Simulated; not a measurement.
Input and command of a plane-wave DFT calculation:

```yaml
crystal:
  lattice:
    - [-3.4627479954, 3.4627479954, 2.7313536941]
    - [3.4627479954, -3.4627479954, 2.7313536941]
    - [3.4627479954, 3.4627479954, -2.7313536941]
  atoms:
    - { symbol: Hf, position: [0.8431026419, 0.6568973581, 0.5] }
    - { symbol: Hf, position: [0.3431026419, 0.8431026419, 0.1862052838] }
    - { symbol: Hf, position: [0.1568973581, 0.3431026419, 0.5] }
    - { symbol: Hf, position: [0.6568973581, 0.1568973581, 0.8137947162] }
    - { symbol: Pb, position: [0.75, 0.75, 0.0] }
    - { symbol: Pb, position: [0.25, 0.25, 0.0] }
basis:
  ecutwfc: 420
kpoints:
  mp_grid: { grid: [4, 4, 4] }
hamiltonian:
  xc: pbe
scf:
  occupations: { method: gaussian, width: 0.1 }
output:
  forces: true
  stress: true
  eigenvalues: true
```

```bash
dft run input.yaml --threads 1 --pin off --max-ram 2560MiB --backend cpu --events-out ev --progress --plain --runs-dir out
```

Processor: Intel(R) Xeon(R) Processor @ 2.70GHz, 1 thread, on a host shared with other jobs.

**Question.** How long does it run, and how much memory does it take?

**Answer.** About 9.3 s on 1 thread of Intel(R) Xeon(R) Processor @ 2.70GHz, with other jobs on the host, peak memory 0.49 GiB. It solves 80 bands at 13 k points (the mesh reduced by the symmetry that the task leaves, which can be less than the crystal's) with about 2557 plane waves, in 7 SCF iterations.
